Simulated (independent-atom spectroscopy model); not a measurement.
Calculated for a thin film: kinematic factor at the mean atomic weight, Rutherford cross section in the laboratory frame with L'Ecuyer screening, area = atoms × cross section. Energy loss, isotope splitting and nuclear resonances are left out, resolution is ideal, and atoms about as light as the ion give no peak. Conditions: 1 MeV ⁴He ions, scattering angle 170°.

Task: Which composition gives this spectrum?

```
energy (keV)  relative intensity
         803                15.6
         901               100.0
```

In this model the signal per atom, relative to the largest, is 0.261 for the peak at 803, 1.00 for the peak at 901.

A. Eu₃Ge₅
B. EuGe₂
C. EuGe₃
D. Eu₅Ge₃

Result: D. Assignments: 803 Ge, 901 Eu. Intensity over signal per atom gives Ge 15.6/0.261 ≈ 60, Eu 100.0/1.00 ≈ 100, in the ratio 3 : 5.
